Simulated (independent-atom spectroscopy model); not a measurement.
**Hf₃TiTe₂₀: ion backscattering**

Material: Hf₃TiTe₂₀, density 6.217 g/cm³ (from a DFT-relaxed cell). Calculated for a thin film: kinematic factor at the mean atomic weight, Rutherford cross section in the laboratory frame with L'Ecuyer screening, area = atoms × cross section. Energy loss, isotope splitting and nuclear resonances are left out, resolution is ideal, and atoms about as light as the ion give no peak.

Conditions: 2 MeV ⁴He ions, scattering angle 160°.

```csv
energy (keV),assignment,relative intensity,kinematic factor,cross section (b/sr)
1445,Ti,0.89,0.7224,0.656
1771,Te,100.0,0.8854,3.68
1833,Hf,28.6,0.9167,7.03
```

Task: How do the shares of the listed intensity compare with the atomic fractions?

Result: Te: 77.2 % of the intensity, 83.3 % of the atoms; Hf: 22.1 % of the intensity, 12.5 % of the atoms; Ti: 0.7 % of the intensity, 4.2 % of the atoms. The Rutherford cross section grows roughly as Z².
